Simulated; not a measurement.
MgSe:
```
MgSe
1.0
    0.00000     2.72473     2.72473
    2.72473     0.00000     2.72473
    2.72473     2.72473     0.00000
Se Mg
1 1
Direct
  0.00000   0.00000   0.00000
  0.50000   0.50000   0.50000
```

Relaxed with PBEsol. Special points in fractions of this cell's reciprocal vectors: Γ (0.000, 0.000, 0.000); X (0.500, 0.000, 0.500); U (0.625, 0.250, 0.625); K (0.375, 0.375, 0.750); L (0.500, 0.500, 0.500); W (0.500, 0.250, 0.750).

Question: List the band energies nearest the valence-band maximum at these points for plane-wave PAW PBEsol.

Answer: In eV from the valence-band maximum; about four levels below and three above (degenerate sets whole), none deeper than 8.9 eV; points with the same levels are listed once.

```tsv
k	below	above
Γ	0.00 0.00 0.00	2.50 7.35 7.35 7.35
X	-4.31 -1.80 -1.80	1.78 3.85 11.64
U	-3.81 -3.37 -1.45	3.00 6.21 8.93
L	-4.99 -0.59 -0.59	3.71 6.06 6.06
W	-3.35 -3.35 -2.57	4.54 6.93 7.49 7.49
```

Space group Fm-3m (rock salt). Symmetry was held in the PBEsol relaxation. Spin–orbit coupling is left out wherever it is not named.

Potentials: the later of the program's two PAW sets.
